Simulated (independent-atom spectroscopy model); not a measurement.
X-ray reflectivity of AlN / InP

Calculated: specular X-ray reflectivity by Parratt recursion with Névot-Croce roughness and Henke factors; no beam divergence or background; θ is the grazing angle of incidence, not 2θ. Photon energy 6930.3 eV; layers from the top.

| layer | density (g/cm³) | thickness (nm) | roughness of its top (nm) |
| --- | --- | --- | --- |
| AlN | 2.91 | 3.65 | 0.31 |
| InP | 4.81 | substrate | 0.66 |

(θ (°), log₁₀ R): (0.100, -0.01), (0.150, -0.02), (0.200, -0.03), (0.250, -0.06), (0.300, -0.11), (0.350, -0.40), (0.400, -1.02), (0.450, -1.47), (0.500, -1.84), (0.550, -2.18), (0.600, -2.50), (0.650, -2.81), (0.700, -3.10), (0.750, -3.35), (0.800, -3.53), (0.850, -3.61), (0.900, -3.62), (0.950, -3.61), (1.000, -3.60), (1.050, -3.60), (1.100, -3.60), (1.150, -3.62), (1.200, -3.65), (1.250, -3.68), (1.300, -3.73), (1.350, -3.78), (1.400, -3.84), (1.450, -3.91), (1.500, -3.98), (1.550, -4.06), (1.600, -4.15), (1.650, -4.24), (1.700, -4.33), (1.750, -4.43), (1.800, -4.53), (1.850, -4.64), (1.900, -4.74), (1.950, -4.83), (2.000, -4.92), (2.050, -5.01), (2.100, -5.08), (2.150, -5.13), (2.200, -5.18), (2.250, -5.22), (2.300, -5.25), (2.350, -5.28), (2.400, -5.31), (2.450, -5.33), (2.500, -5.36), (2.550, -5.39), (2.600, -5.43), (2.650, -5.47), (2.700, -5.51), (2.750, -5.55), (2.800, -5.60), (2.850, -5.65), (2.900, -5.70), (2.950, -5.75), (3.000, -5.81), (3.050, -5.86)

The reflectivity stays below one half from 0.35° on. Away from its ends the grid shows 1 minimum deeper than 0.02 in log₁₀ R, and log₁₀ R is -5.9 at 3.05°.
